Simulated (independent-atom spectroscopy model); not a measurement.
**Angle-resolved photoemission from 0.63 nm TiO₂ on SiO₂**

Calculated: angle-resolved photoelectron peak ratio of a uniform film on a substrate, with effective attenuation lengths from TPP-2M inelastic mean free paths (nominal band gaps) corrected for elastic scattering by the single-scattering albedo, Dirac-Hartree-Slater cross sections, magic-angle geometry in the dipole approximation. Angles are from the surface normal. Film TiO₂ (4.02 g/cm³) on SiO₂ (2.2 g/cm³), photon energy 1486.7 eV, peaks Ti 2p3/2 (film) and Si 2s (substrate).

Attenuation lengths: 1.89 nm for the film peak in the film, 2.36 nm for the substrate peak in the film and 3.46 nm in the substrate.

The ratio is R = R∞·[1 − exp(−d/(L_f cos θ))]/exp(−d/(L_s cos θ)), with L_f and L_s the first two lengths and R∞ = 4.002 the ratio of the bulk signals, which holds the third.

```
emission angle (°)  film/substrate ratio
                 0                  1.48
                10                  1.51
                20                  1.59
                30                  1.74
                40                  2.00
                45                  2.19
                50                  2.45
                55                  2.81
```
